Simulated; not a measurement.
**Vacancy hop by nudged elastic band: BiAu$_{2}$**

input.yaml:

```yaml
crystal:
  lattice:
    - [0.0, 4.015474, 4.015474]
    - [4.015474, 0.0, 4.015474]
    - [8.030948, 8.030948, 0.0]
  atoms:
    - { symbol: Bi, position: [0.00355312, -0.00011349, -0.0016023] }
    - { symbol: Bi, position: [0.26209323, 0.24780979, 0.12479353] }
    - { symbol: Au, position: [0.62658255, 0.62216773, 0.31451395] }
    - { symbol: Au, position: [0.12229606, 0.62034235, 0.31251829] }
    - { symbol: Au, position: [0.62718257, 0.62679312, 0.05915037] }
    - { symbol: Au, position: [0.62270515, 0.12401752, 0.31229219] }
    - { symbol: Bi, position: [0.00721283, -0.00591165, 0.4985738] }
    - { symbol: Au, position: [0.62447011, 0.62708401, 0.81360043] }
    - { symbol: Au, position: [0.11995695, 0.62865389, 0.8131042] }
    - { symbol: Au, position: [0.63194921, 0.6186212, 0.56198807] }
    - { symbol: Au, position: [0.63134261, 0.12470082, 0.81288261] }
kpoints:
  mp_grid: { grid: [3, 3, 2] }
magnetization:
  spin_polarized: false
scf:
  occupations: { method: gaussian, width: 0.1 }
hamiltonian:
  pseudopotentials: { kind: paw }
  xc: pbe
basis:
  ecutwfc: 420
neb:
  images: 5
  relax_end_points: true
  climbing: true
  f_tol: 0.05
  max_iterations: 40
  order_check: false
  final_atoms:
    - { symbol: Bi, position: [0.00355312, -0.00011349, -0.0016023] }
    - { symbol: Bi, position: [0.26209323, 0.24780979, 0.12479353] }
    - { symbol: Au, position: [0.62658255, 0.62216773, 0.31451395] }
    - { symbol: Au, position: [0.12229606, 0.62034235, 0.31251829] }
    - { symbol: Au, position: [0.62718257, 0.62679312, 0.05915037] }
    - { symbol: Au, position: [0.62270515, 0.12401752, 0.31229219] }
    - { symbol: Bi, position: [0.2530686, 0.24088591, 0.62779785] }
    - { symbol: Au, position: [0.62447011, 0.62708401, 0.81360043] }
    - { symbol: Au, position: [0.11995695, 0.62865389, 0.8131042] }
    - { symbol: Au, position: [0.63194921, 0.6186212, 0.56198807] }
    - { symbol: Au, position: [0.63134261, 0.12470082, 0.81288261] }
```

The command:

```bash
dft run input.yaml --threads 4 --pin off --max-ram 8192MiB --backend cpu --events-out ev --progress --plain --runs-dir out
```

Origin of the cell: a database entry, scaled a little.

The cell is 1×1×2 cells of BiAu2 with one Bi taken out; atom 7 (Bi) hops into the empty site, 3.48 Å away before the end points are relaxed. All atoms were shaken by about 0.02 Å first.

Output (shortened):

```
SCF iter   1: F=—  HF=-142384.048919 eV  Δρ=2.99e-3  dr2=5.09e-2  defer=23
SCF iter   2: F=—  HF=-142384.047564 eV  Δρ=1.94e-3  dr2=1.09e-2  defer=46
SCF iter   3: F=—  HF=-142384.045468 eV  Δρ=1.06e-3  dr2=5.69e-3  defer=46
[… 3 lines left out …]
SCF iter   7: F=—  HF=-142384.044764 eV  Δρ=1.56e-5  dr2=1.08e-6  defer=46
SCF iter   8: F=—  HF=-142384.044764 eV  Δρ=5.19e-6  dr2=1.18e-7  defer=46
SCF iter   9: F=-142384.044764 eV  HF=-142384.044764 eV  Δρ=1.81e-6  dr2=1.55e-8
NEB iter   1: max|band force component| = 8.648e-1 eV/Å  barrier→ = 0.9916 eV  barrier← = 0.9917 eV  Δτ_max = 0.2000 Å  (61 SCF iters)
NEB iter   2: max|band force component| = 4.197e-1 eV/Å  barrier→ = 0.8054 eV  barrier← = 0.8054 eV  CI = image 3  Δτ_max = 0.0678 Å  (40 SCF iters)
NEB iter   3: max|band force component| = 8.544e-2 eV/Å  barrier→ = 0.7285 eV  barrier← = 0.7285 eV  CI = image 3  Δτ_max = 0.0541 Å  (37 SCF iters)
NEB iter   4: max|band force component| = 3.221e-2 eV/Å  barrier→ = 0.7219 eV  barrier← = 0.7219 eV  CI = image 3  Δτ_max = 0.1519 Å  (37 SCF iters)
NEB iter   5: max|band force component| = 2.443e-1 eV/Å  barrier→ = 0.7070 eV  barrier← = 0.7070 eV  CI = image 3  Δτ_max = 0.1801 Å  (8 SCF iters)
NEB iter   6: max|band force component| = 8.422e-2 eV/Å  barrier→ = 0.7013 eV  barrier← = 0.7013 eV  CI = image 3  Δτ_max = 0.0555 Å  (39 SCF iters)
NEB iter   7: max|band force component| = 6.292e-2 eV/Å  barrier→ = 0.6989 eV  barrier← = 0.6989 eV  CI = image 3  Δτ_max = 0.0484 Å  (34 SCF iters)
NEB iter   8: max|band force component| = 5.950e-2 eV/Å  barrier→ = 0.6976 eV  barrier← = 0.6977 eV  CI = image 3  Δτ_max = 0.0302 Å  (35 SCF iters)
NEB iter   9: max|band force component| = 5.743e-2 eV/Å  barrier→ = 0.6978 eV  barrier← = 0.6978 eV  CI = image 3  Δτ_max = 0.0305 Å  (31 SCF iters)
NEB iter  10: max|band force component| = 1.802e-2 eV/Å  barrier→ = 0.6973 eV  barrier← = 0.6973 eV  CI = image 3  Δτ_max = 0.0000 Å  (29 SCF iters)
--- NEB band (7 images, 10 band iterations, 351 SCF iterations, 186 more in tests of the images' electronic states and relaxations of end points) ---
  forward barrier  = 0.697300 eV
  backward barrier = 0.697311 eV
  lagrangian_above_aufbau_ev (what the smearing adds, to first order; not taken off the barriers): saddle image -0.010443 eV, end points -0.005623 and -0.005627 eV
  climbing image's point = of an order that was not read
  energies are F+E_penalty+E_count in eV, relative to image 0
  image     s (Å)  Δ vs image 0  max|band force component| (eV/Å)
      0    0.0000      0.000000                                 —
      1    0.6836      0.135328                          1.798e-2
      2    1.3671      0.461793                          8.415e-3
  *   3    2.0505      0.697300                          5.191e-3
      4    2.7338      0.461866                          8.523e-3
      5    3.4171      0.135418                          1.802e-2
      6    4.1007     -0.000010                                 —
```

The converged band:

```
image  path over all atoms (Å)  ΔF (eV)  Bi x     y  z (Å)
    0                     0.00    0.000  4.03  4.04  -0.04
    1                     0.68    0.135  4.22  4.34   0.19
    2                     1.37    0.462  4.55  4.75   0.57
    3                     2.05    0.697  4.93  5.11   1.01
    4                     2.73    0.462  5.29  5.49   1.45
    5                     3.42    0.135  5.70  5.82   1.82
    6                     4.10    0.000  6.00  6.01   2.05
```

Relaxed start, forces in eV/Å:

```xyz
11
Lattice="0.000 4.015 4.015 4.015 0.000 4.015 8.031 8.031 0.000" Properties=species:S:1:pos:R:3:forces:R:3 pbc="T T T" image=0
Bi   -0.211   -0.214    0.226   -0.003    0.001   -0.001
Bi    2.078    2.078    1.983    0.001   -0.004    0.003
Au    5.264    4.780    5.023   -0.002    0.006   -0.001
Au    4.816    3.059    2.749   -0.003   -0.001   -0.002
Au    2.946    3.032    4.899   -0.001   -0.001    0.000
Au    3.088    5.332    3.208    0.003   -0.001    0.002
Bi    4.026    4.041   -0.035    0.002    0.000   -0.001
Au    8.967    9.017    5.118    0.003   -0.002   -0.001
Au    9.078    7.056    3.070    0.003    0.002    0.002
Au    6.974    7.040    4.956    0.000    0.001   -0.001
Au    7.094    9.081    2.988   -0.002    0.001   -0.001
```

Highest image (3), forces in eV/Å:

```xyz
11
Lattice="0.000 4.015 4.015 4.015 0.000 4.015 8.031 8.031 0.000" Properties=species:S:1:pos:R:3:forces:R:3 pbc="T T T" image=3
Bi   -0.164   -0.095    0.280   -0.003   -0.003   -0.004
Bi    2.105    2.174    1.735    0.003    0.003    0.004
Au    5.194    4.923    4.752    0.000   -0.002    0.000
Au    4.806    2.814    2.845   -0.004    0.004    0.001
Au    3.077    2.948    5.023    0.002   -0.002    0.000
Au    2.812    4.996    3.140    0.003   -0.003   -0.005
Bi    4.926    5.115    1.007   -0.004    0.004    0.000
Au    9.133    8.862    5.294    0.002    0.000    0.000
Au    9.060    7.228    2.891    0.003   -0.003    0.005
Au    6.958    7.098    5.023    0.002   -0.002    0.000
Au    7.227    9.250    3.186   -0.004    0.004   -0.002
```

Relaxed end, forces in eV/Å:

```xyz
11
Lattice="0.000 4.015 4.015 4.015 0.000 4.015 8.031 8.031 0.000" Properties=species:S:1:pos:R:3:forces:R:3 pbc="T T T" image=6
Bi   -0.067   -0.068    0.031   -0.001   -0.001    0.000
Bi    2.224    2.222    1.788    0.000    0.000    0.001
Au    5.040    5.089    4.927    0.000    0.000    0.000
Au    4.975    2.947    3.042    0.000    0.001    0.000
Au    2.993    3.079    5.148    0.000    0.000    0.000
Au    2.984    4.977    2.961    0.000    0.000   -0.001
Bi    6.000    6.014    2.050    0.001    0.000    0.000
Au    9.276    8.792    5.023   -0.001    0.000    0.000
Au    8.724    6.952    2.822    0.001    0.000    0.000
Au    7.017    7.082    5.090   -0.001    0.000   -0.001
Au    6.982    9.241    3.282    0.000    0.000    0.001
```

Barrier of this path: 0.70 eV forwards, 0.70 eV backwards, after 10 band iterations.

Caveats: no moments, though an odd count or open d shells may carry them; no spin-orbit coupling, though heavy elements are present; the k mesh is coarse if the cell is a metal; a small cell with a neutral vacancy and no spin, whose shape can make like sites unlike; the cell is held at a rescaled volume, and strain moves barriers; the hop was drawn among near neighbours and need not be the easiest path; few images and a loose tolerance, and neither the top nor the ends were tested for their order.

Time: 10 min on 4 threads of Arm Neoverse V2 (shared host), peak memory 2.1 GiB, from the program's own first density.
